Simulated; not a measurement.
Relaxed Mg2Sn (antifluorite type, space group Fm-3m):

```
Mg2Sn
1.0
    0.00000     3.37302     3.37302
    3.37302     0.00000     3.37302
    3.37302     3.37302     0.00000
Sn Mg
1 2
Direct
  0.00000   0.00000   0.00000
  0.25000   0.25000   0.25000
  0.75000   0.75000   0.75000
```

Two-dimensional scan of atom 1 (Sn, nearest neighbour Mg at 2.921 Å; its periodic images, 4.8 Å or more away, move with it): u runs along (1.000, 0.000, 0.000), v along (0.000, 1.000, 0.000) (Cartesian). Cell and other atoms are fixed.

Calculation: PBEsol (plane waves to 420 eV, PAW, scalar-relativistic). k mesh 10×10×10 (Γ-centred), Fermi-Dirac smearing 0.05 eV. Energies are smeared free energies. Points where atoms come too close for the PAW data are left out (x in tables, blank in figures). With partly filled bands, energies and forces of such displacements shift with the k mesh and the smearing. At this level the bands of Mg2Sn touch or barely overlap; measurements give the solid a gap. Mg2Sn was relaxed with its symmetry unable to fall. The zero of ΔE is the undisplaced structure. Axes are in Å.

Q: Estimate the ΔE (meV/cell) for all points of the grid u = -0.960, -0.640, -0.320, 0.000, 0.320, 0.640, 0.960 by v = -0.960, -0.640, -0.320, 0.000, 0.320, 0.640, 0.960.

A: ΔE (meV/cell), with u across and v down:

```
v \ u   -0.960  -0.640  -0.320  0.000  0.320  0.640  0.960
------  ------  ------  ------  -----  -----  -----  -----
-0.960       x    4467    2471   1774   2471   4467      x
-0.640    4467    2635    1338    879   1338   2635   4467
-0.320    2471    1338     523    232    523   1338   2471
0.000     1774     879     232      0    232    879   1774
0.320     2471    1338     523    232    523   1338   2471
0.640     4467    2635    1338    879   1338   2635   4467
0.960        x    4467    2471   1774   2471   4467      x
```

(For displaced atoms, the force is minus the slope of the energy, and its curvature is a force constant, which sets phonon frequencies.)
